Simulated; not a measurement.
Task: Free-standing sheets of TiBr2, C2/m layer and P, P2/m layer are relaxed with r²SCAN+D4 (plane waves, PAW). Aligned at the vacuum level, what band offsets and what type of junction result?

Result: TiBr2: VBM -4.43, CBM -3.58 eV; P: VBM -5.91, CBM -3.81 eV. Valence offset 1.47 eV (TiBr2 higher), conduction offset 0.23 eV (P lower): type II (staggered).

Natural alignment of Kohn–Sham levels: no interface dipole, strain or quasiparticle shift.

Spin orders computed, not proven ground states: TiBr2, C2/m layer antiferromagnetic. All cells were relaxed under the symmetry of their starts (and spin orders); stability against distortions was not tested throughout. Spin–orbit coupling is left out wherever it is not named. Constructed layers (a layer type filled with these elements): P, P2/m layer.

Potentials: the later of the program's two PAW sets.

Edges and masses are those of Kohn–Sham bands, whose gap is no quasiparticle gap.
